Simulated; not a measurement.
ZnO (NiAs type, P6_3/mmc) at seven volumes, HSE06 (plane waves, PAW), shape and atoms relaxed at each. One row is withheld.

```
V (Å³/atom)  P (GPa)  gap on the k-mesh (eV)
-----------  -------  ----------------------
8.989          21.24                    3.05
9.285          13.00                    2.84
9.581           5.98                    2.65
9.878           0.03                    2.46
10.174         -5.04                    2.29
10.470             ?                       ?
10.767        -13.03                    1.97
```

Fit the shown pressures and predict the withheld one.

P = (3/2)B₀(x^(7/2) − x^(5/2))[1 + (3/4)(B′ − 4)(x − 1)] with x = (V₀/V)^(2/3). Least squares on the six rows gives V₀ = 9.879 Å³/atom, B₀ = 183 GPa, B′ = 4.39. At V = 10.470, x = 0.9620 and P = -9.36 GPa. The run itself gave -9.36 GPa.

Do the same for the gap.

A parabola in y = ln(V/V₀) gives E_g = 2.46 + (-6.0)y + (3)y² eV; at y = 0.0581 that is 2.12 eV. The run gave 2.12 eV.

A made-up cell: these elements were put on the sites of a structure type; the Crystallography Open Database copy checked does not list it. It is not the phase usual at ambient conditions (space group No. 186). The cell was relaxed with HSE06 under the symmetry of its start; whether a distortion lowers the energy is not shown.

Potentials: the later of the program's two PAW sets.
